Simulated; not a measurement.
Crystals of one structure type (CsCl type), relaxed and computed with plane-wave PAW PBE.

| crystal | a (Å) | ΔH_f (eV/atom) | B₀ by P(V) fit (GPa) |
|---|---|---|---|
| MoP | 3.003 | -0.37 | 234 |
| ZrMo | (withheld) | (withheld) | (withheld) |
| MoPd | 3.159 | 0.46 | 212 |
| TeMo | 3.335 | 0.35 | 155 |
| MoW | 3.172 | -0.01 | 280 |
| MoPt | 3.176 | 0.23 | 245 |

**Question.** Complete the blanks.

**Answer.** 
- ZrMo, a (Å): 3.341
- ZrMo, ΔH_f (eV/atom): 0.07
- ZrMo, B₀ by P(V) fit (GPa): 150

Constructed cells (a structure type filled with these elements, in neither database checked): MoP, CsCl type. Typed or built starts, not in the databases checked: ZrMo, CsCl type; MoPd, CsCl type; TeMo, CsCl type; MoW, CsCl type; MoPt, CsCl type. All cells were relaxed under the symmetry of their starts (and spin orders); stability against distortions was not tested throughout. Rows with no word on spin ran without spin polarisation. Spin–orbit coupling is left out wherever it is not named.

Potentials: the earlier of the program's two PAW sets.

Formation energies count from the lowest solids of the elements computed at the same level, not from gases.
